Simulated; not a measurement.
Sc(AlC)₃ (space group P6_3/mmc)

```
Sc(AlC)3
1.0
    3.34285     0.00000     0.00000
   -1.67143     2.89499     0.00000
    0.00000     0.00000    16.63556
Sc Al C
2 6 6
Direct
  0.00000   0.00000   0.50000
  0.00000   0.00000   0.00000
  0.66667   0.33333   0.87133
  0.33333   0.66667   0.37133
  0.33333   0.66667   0.12867
  0.66667   0.33333   0.62867
  0.66667   0.33333   0.25000
  0.33333   0.66667   0.75000
  0.66667   0.33333   0.75000
  0.33333   0.66667   0.25000
  0.33333   0.66667   0.91414
  0.66667   0.33333   0.41414
  0.33333   0.66667   0.58586
  0.66667   0.33333   0.08586
```

Equation-of-state scan: isotropic scaling of the cell above, V₀ being its volume. The atoms relax within the cell's symmetry.

The numbers are results of PBEsol (plane waves to 420 eV, PAW, scalar-relativistic), not measurements. k mesh 9×9×2 (Γ-centred), Fermi-Dirac smearing 0.05 eV. Energies are smeared free energies. Compression counts positive. With the shape held, the modulus is that of even scaling; a crystal free to change shape is softer. Sc(AlC)3 is run without spin polarisation. Sc(AlC)3 was relaxed with its symmetry unable to fall. The relaxation of Sc(AlC)3 began in P6_3mc and ended in this group. ΔE is measured from the relaxed starting cell. The last digit holds for this mesh only.

| V (Å³/atom) | ΔE (meV/atom) |
|---|---|
| 10.809 | 25.0 |
| 10.982 | 13.7 |
| 11.154 | 5.9 |
| 11.327 | 1.4 |
| 11.499 | 0.0 |
| 11.672 | 1.4 |
| 11.844 | 5.4 |
| 12.017 | 11.8 |
| 12.189 | withheld |

Problem. Fit a third-order Birch-Murnaghan form (E₀, V₀, B₀, B₀′ free) to the given rows and predict ΔE at V = 12.189.

Solution. Least squares on the 8 given rows: ΔE = E₀ + (9V₀B₀/16)·y²·[2 + (B₀′ − 4)y], y = (V₀/V)^(2/3) − 1, with V₀ = 11.498 Å³/atom, B₀ = 174.5 GPa (160.2 GPa = 1 eV/Å³; the term in eV is multiplied by 1000), B₀′ = 4.16, E₀ = 0.00 meV/atom; root-mean-square residual 0.02 meV/atom. At 12.189 the fit gives 20.5 meV/atom; the calculation gives 20.5 meV/atom, the same to the digits shown. For the pressure the fit gives -9.0 GPa against the computed -9.1 GPa.

(Under strain, the slope of the energy per volume gives the stress and its curvature an elastic modulus.)
